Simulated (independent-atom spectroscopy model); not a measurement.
**X-ray reflectivity of C / CoSi₂ / InSb / SiC**

Model calculation of the specular X-ray reflectivity by Parratt recursion with Névot-Croce roughness and Henke factors; no beam divergence or background; θ is the grazing angle of incidence, not 2θ. Photon energy 8047.8 eV; layers from the top.

```
layer  density (g/cm³)  thickness (nm)  roughness of its top (nm)
    C             2.18            4.15                       0.19
CoSi₂             4.33             4.1                       0.88
 InSb             5.66            46.5                       0.91
  SiC             3.21       substrate                       0.68
```

(θ (°), log₁₀ R): (0.070, -0.01), (0.090, -0.01), (0.110, -0.01), (0.130, -0.02), (0.150, -0.02), (0.170, -0.02), (0.190, -0.03), (0.210, -0.04), (0.230, -0.05), (0.250, -0.07), (0.270, -0.10), (0.290, -0.17), (0.310, -0.33), (0.330, -0.73), (0.350, -1.15), (0.370, -1.55), (0.390, -1.80), (0.410, -2.60), (0.430, -2.35), (0.450, -3.03), (0.470, -3.32), (0.490, -2.94), (0.510, -4.55), (0.530, -3.12), (0.550, -2.96), (0.570, -3.87), (0.590, -3.38), (0.610, -2.99), (0.630, -3.38), (0.650, -4.16), (0.670, -3.25), (0.690, -3.28), (0.710, -4.24), (0.730, -3.74), (0.750, -3.36), (0.770, -3.71), (0.790, -4.37), (0.810, -3.50), (0.830, -3.42), (0.850, -3.91)

The reflectivity stays below one half from 0.31° on. Away from its ends the grid shows 7 minima deeper than 0.02 in log₁₀ R, and log₁₀ R is -3.9 at 0.85°.
